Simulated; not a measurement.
Q: Each is relaxed and computed with plane-wave PAW r²SCAN. Which is the only metal?
(A) SiGe, Pmma (Si on 2e, Ge on 2f)
(B) LaSi3Ru, I4mm (La on 2a, Si on 2a, Si on 4b, Ru on 2a)
(C) SiC, 6H polytype
(D) SiO2, P3_121 (Si on 3a, O on 6c)

A: B, LaSi3Ru, I4mm (La on 2a, Si on 2a, Si on 4b, Ru on 2a). LaSi3Ru: metal; SiGe: gap 0.58 eV (indirect); SiC: gap 2.38 eV (indirect); SiO2: gap 6.60 eV (indirect). Typed or built starts, not in the databases checked: SiGe, Pmma (Si on 2e, Ge on 2f). Standing as an ambient phase not checked: LaSi3Ru, I4mm (La on 2a, Si on 2a, Si on 4b, Ru on 2a). All cells were relaxed under the symmetry of their starts (and spin orders); stability against distortions was not tested throughout. Rows with no word on spin ran without spin polarisation. Spin–orbit coupling is left out wherever it is not named.

Potentials: the earlier of the program's two PAW sets. The files were generated under PBE; for other functionals the program regenerates the frozen cores, and for LDA and PBEsol the local potential too.
